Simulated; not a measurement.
EuFe2P2:
```xyz
5
Lattice="-1.8881 1.8881 5.3734 1.8881 -1.8881 5.3734 1.8881 1.8881 -5.3734" Properties=species:S:1:pos:R:3 pbc="T T T"
Eu     0.0000     0.0000     0.0000
Fe     0.0000     1.8881     2.6867
Fe     1.8881     0.0000     2.6867
P      0.0000     0.0000     6.9847
P      0.0000     0.0000     3.7621
```
The run started spin-polarised and ended with the Eu moments ferromagnetically ordered.

Relaxed with r²SCAN.

### Question
Which orbitals make up the states near the Fermi level in r²SCAN (plane waves, PAW)?

### Answer
Within 0.5 eV of the Fermi level: Eu 4f 66 %, Fe 3d 22 %. Projections are on Löwdin-orthogonalised atomic valence shells; empty p or d shells of many metals are not among them.

### Question
Tabulate the density of states.

### Answer
States/eV per cell of 5 atoms, in 0.25 eV bins, energy from the Fermi level.

| E (eV) | total | Fe 3d | P 3p | Eu 4f |
|---|---|---|---|---|
| -7.85 | 0.00 | 0.00 | 0.00 | 0.00 |
| -7.60 | 0.00 | 0.00 | 0.00 | 0.00 |
| -7.35 | 0.00 | 0.00 | 0.00 | 0.00 |
| -7.10 | 0.00 | 0.00 | 0.00 | 0.00 |
| -6.85 | 0.00 | 0.00 | 0.00 | 0.00 |
| -6.60 | 0.47 | 0.09 | 0.24 | 0.00 |
| -6.35 | 2.34 | 0.44 | 1.24 | 0.01 |
| -6.10 | 3.41 | 0.64 | 1.85 | 0.01 |
| -5.85 | 3.47 | 0.72 | 1.91 | 0.01 |
| -5.60 | 2.06 | 0.41 | 1.19 | 0.01 |
| -5.35 | 1.66 | 0.38 | 0.93 | 0.01 |
| -5.10 | 1.58 | 0.49 | 0.81 | 0.01 |
| -4.85 | 1.89 | 0.62 | 0.98 | 0.01 |
| -4.60 | 2.74 | 0.78 | 1.56 | 0.01 |
| -4.35 | 8.21 | 3.23 | 4.16 | 0.04 |
| -4.10 | 8.22 | 2.86 | 4.39 | 0.04 |
| -3.85 | 5.68 | 1.86 | 3.24 | 0.04 |
| -3.60 | 3.93 | 1.71 | 1.81 | 0.03 |
| -3.35 | 1.51 | 0.80 | 0.50 | 0.01 |
| -3.10 | 1.17 | 0.81 | 0.22 | 0.01 |
| -2.85 | 1.38 | 1.23 | 0.06 | 0.01 |
| -2.60 | 2.22 | 1.95 | 0.04 | 0.01 |
| -2.35 | 2.94 | 2.52 | 0.07 | 0.02 |
| -2.10 | 2.89 | 2.49 | 0.06 | 0.02 |
| -1.85 | 3.26 | 2.76 | 0.11 | 0.03 |
| -1.60 | 4.45 | 3.65 | 0.13 | 0.09 |
| -1.35 | 8.45 | 7.01 | 0.17 | 0.30 |
| -1.10 | 7.10 | 5.78 | 0.25 | 0.41 |
| -0.85 | 7.43 | 5.43 | 0.31 | 1.01 |
| -0.60 | 15.55 | 4.33 | 0.30 | 10.29 |
| -0.35 | 16.61 | 2.31 | 0.28 | 13.56 |
| -0.10 | 3.64 | 1.66 | 0.35 | 1.21 |
| 0.15 | 2.65 | 1.23 | 0.40 | 0.38 |
| 0.40 | 2.45 | 1.08 | 0.43 | 0.20 |
| 0.65 | 2.12 | 0.89 | 0.40 | 0.11 |
| 0.90 | 3.70 | 2.35 | 0.55 | 0.07 |
| 1.15 | 7.01 | 4.51 | 1.18 | 0.07 |
| 1.40 | 3.59 | 1.87 | 0.80 | 0.04 |
| 1.65 | 2.33 | 1.01 | 0.61 | 0.04 |
| 1.90 | 2.14 | 0.80 | 0.63 | 0.04 |
| 2.15 | 1.70 | 0.56 | 0.56 | 0.04 |
| 2.40 | 1.40 | 0.43 | 0.51 | 0.03 |
| 2.65 | 1.24 | 0.35 | 0.44 | 0.03 |
| 2.90 | 1.70 | 0.48 | 0.61 | 0.04 |
| 3.15 | 1.63 | 0.42 | 0.54 | 0.04 |
| 3.40 | 1.37 | 0.27 | 0.37 | 0.04 |
| 3.65 | 2.12 | 0.35 | 0.47 | 0.05 |
| 3.90 | 2.41 | 0.32 | 0.36 | 0.08 |
| 4.15 | 2.86 | 0.33 | 0.36 | 0.14 |
| 4.40 | 3.66 | 0.34 | 0.34 | 0.22 |
| 4.65 | 4.01 | 0.35 | 0.35 | 0.39 |

Space group I4/mmm. The first step of the workflow began from a Materials Project structure, measured or hypothetical; the Crystallography Open Database copy checked does not list it. Whether it is the stable phase at ambient conditions was not checked. The cell was relaxed with r²SCAN under the symmetry of its start; whether a distortion lowers the energy is not shown. Magnetic state: ferromagnetic, the only order run, not a proven ground state. Caveat: open 4f shells can settle in a state that is not the lowest. Other orbital occupations within this spin state were not tried. No Hubbard U is applied. Spin–orbit coupling is left out wherever it is not named.

Potentials: the later of the program's two PAW sets.
